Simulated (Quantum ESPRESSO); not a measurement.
**LiH2IO: field gradients at the nuclei**

```xyz
10
Lattice="6.4345 0.0000 0.0000 0.0000 4.3971 0.0000 0.0000 0.0000 5.6203" Properties=species:S:1:pos:R:3 pbc="T T T"
Li     3.2172     2.1985     0.0000
Li     0.0000     2.1985     0.0000
H      4.8259     2.9702     1.9830
H      1.6086     1.4269     3.6373
H      4.8259     1.4269     1.9830
H      1.6086     2.9702     3.6373
I      4.8259     0.0000     4.1896
I      1.6086     0.0000     1.4306
O      4.8259     2.1985     1.3655
O      1.6086     2.1985     4.2548
```
Geometry: a computed entry of the Materials Project; it was not checked against measured cells. It is LiH2IO in Pmma; whether this form has been observed was not checked. Stability against distortions was not tested.

Convention: |Vzz| is the largest principal value, η_Q = (Vxx − Vyy)/Vzz, |C_Q| = |eQVzz/h|. Cores are frozen. Against all-electron runs on small test molecules, this scheme's |Vzz| missed by +6 % on Li, −3 to +1 % on H, −2 to +6 % on O. I had no test against all-electron runs. Spin–orbit coupling is left out, a limit on I. The structure is static (0 K, no zero-point motion).

Quadrupole moments taken as inputs (sizes, barn, from the tables of PySCF and pymatgen): ⁷Li 0.0401, ²H 0.00286, ¹²⁷I 0.696, ¹⁷O 0.0256.

Q: What do the calculations give at each independent site (field gradients by a PBE PAW density (pw.x of a modified build of Quantum ESPRESSO, JTH datasets) with the all-electron reconstruction of Petrilli and co-workers, 30 Ha, k-mesh 4×5×4 through Γ)?

A: 
| site | site symmetry | Vzz (10²¹ V/m²) | η_Q | ∣C_Q∣ (MHz) |
|---|---|---|---|---|
| Li (atoms 1, 2) | 2/m | -0.22 | 0.04 | 0.22 (⁷Li) |
| H (atoms 3, 4, 5, 6) | m | 3.53 | 0.12 | 0.24 (²H) |
| I (atoms 7, 8) | mm2 | -8.54 | 0.24 | 144 (¹²⁷I) |
| O (atoms 9, 10) | mm2 | -13.77 | 0.74 | 8.52 (¹⁷O) |
